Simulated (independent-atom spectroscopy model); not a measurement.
Simulated ion backscattering from a thin film (Rutherford cross sections with L'Ecuyer screening, mean atomic weights, no energy loss or resonances); ideal resolution, and atoms about as light as the ion give no peak. Conditions: 2 MeV ⁴He ions, scattering angle 120°.

**Question.** Which composition gives this spectrum?

| energy (keV) | relative intensity |
| --- | --- |
| 1858 | 22.8 |
| 1884 | 100.0 |

In this model the signal per atom, relative to the largest, is 0.683 for the peak at 1858, 1.00 for the peak at 1884.

A. Dy₂Hg
B. DyHg₂
C. DyHg₃
D. DyHg

**Answer.** C. Assignments: 1858 Dy, 1884 Hg. Intensity over signal per atom gives Dy 22.8/0.683 ≈ 33, Hg 100.0/1.00 ≈ 100, in the ratio 1 : 3.
